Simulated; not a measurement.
# Notes on Ca3CSe3

```
CELL_PARAMETERS angstrom
4.78648 5.78904 0.00000
4.78648 -5.78904 0.00000
0.00000 0.00000 -5.66519
ATOMIC_POSITIONS crystal
Ca 0.10790 0.89210 0.75000
Ca 0.89210 0.10790 0.25000
Ca 0.16690 0.40170 0.75000
Ca 0.83310 0.59830 0.25000
Ca 0.40170 0.16690 0.25000
Ca 0.59830 0.83310 0.75000
C 0.69450 0.30550 0.75000
C 0.30550 0.69450 0.25000
Se 0.87570 0.12430 0.75000
Se 0.12430 0.87570 0.25000
Se 0.82040 0.56320 0.75000
Se 0.17960 0.43680 0.25000
Se 0.56320 0.82040 0.25000
Se 0.43680 0.17960 0.75000
```

Method: r2SCAN, no spin polarisation; PAW, plane waves to 500 eV, 5×5×6 Γ-centred mesh, fermi-dirac occupations (width 0.1 eV), atoms fixed.

Question: Describe some of the short contacts.

Answer: C–Se at 1.99 Å: least valence density 0.86 e/Å³ and ELF 0.70 there. Ca–Se at 2.69 Å: least valence density 0.26 e/Å³ and ELF 0.13 there. These are pseudo-fields; inside the PAW spheres they differ from the all-electron ones.

Question: What is the formation energy?

Answer: -0.62 eV an atom against the elements' usual phases (free molecules for gases, crystals otherwise, with no correction for O₂ or N₂), so it is bound against them; other compounds may still compete. Relaxing would lower it.

Question: Is the cell too large or too small?

Answer: The pressure is 8.1 GPa (compression positive), so with the atoms held at these fractions the cell would first expand; the forces are large, so a full relaxation may end otherwise. The principal stresses 2.6, 8.9, 12.8 GPa differ, so its shape would change too.

Question: What happens at the Fermi level?

Answer: It is a metal, with about 1.6 states/eV a cell as the mean within 0.25 eV of the Fermi level.

Question: Which atom feels the largest force, and which way?

Answer: The largest is on Se11 (and as large on other atoms): 2.11 eV/Å, components (1.91, -0.91, 0.00). It makes 177° with the line to a nearest neighbour, C7 at 1.99 Å, pointing away from it.

Origin: a known structure type with other elements, at an estimated volume, so it need not be a known compound. Caveats: atoms or cell far from equilibrium.

Cost: the run behind this (14 atoms in its input) took 7.5 min of wall time on one thread (processor not recorded). The program was a development build.
